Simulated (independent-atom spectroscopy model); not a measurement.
# X-ray reflectivity of LiNbO₃ / MgO

Model calculation of the specular X-ray reflectivity by Parratt recursion with Névot-Croce roughness and Henke factors; no beam divergence or background; θ is the grazing angle of incidence, not 2θ. Photon energy 8047.8 eV; layers from the top.

| layer | density (g/cm³) | thickness (nm) | roughness of its top (nm) |
| --- | --- | --- | --- |
| LiNbO₃ | 4.57 | 6.91 | 0.82 |
| MgO | 3.58 | substrate | 0.36 |

```csv
θ (°),log₁₀ R
0.1,-0.01
0.15,-0.02
0.2,-0.03
0.25,-0.05
0.3,-0.60
0.35,-1.01
0.4,-1.33
0.45,-1.62
0.5,-1.92
0.55,-2.21
0.6,-2.52
0.65,-2.81
0.7,-3.06
0.75,-3.23
0.8,-3.33
0.85,-3.38
0.9,-3.44
0.95,-3.53
1,-3.64
1.05,-3.78
1.1,-3.96
1.15,-4.19
1.2,-4.46
1.25,-4.77
1.3,-5.09
1.35,-5.28
1.4,-5.27
1.45,-5.19
1.5,-5.15
1.55,-5.15
1.6,-5.21
1.65,-5.31
1.7,-5.47
1.75,-5.68
1.8,-5.97
1.85,-6.38
1.9,-7.02
1.95,-8.11
2,-7.29
2.05,-6.85
2.1,-6.65
2.15,-6.58
2.2,-6.58
2.25,-6.63
2.3,-6.73
2.35,-6.86
2.4,-7.03
2.45,-7.20
2.5,-7.37
2.55,-7.48
```

The reflectivity stays below one half from 0.3° on. Away from its ends the grid shows 2 minima deeper than 0.02 in log₁₀ R, and log₁₀ R is -7.5 at 2.55°.
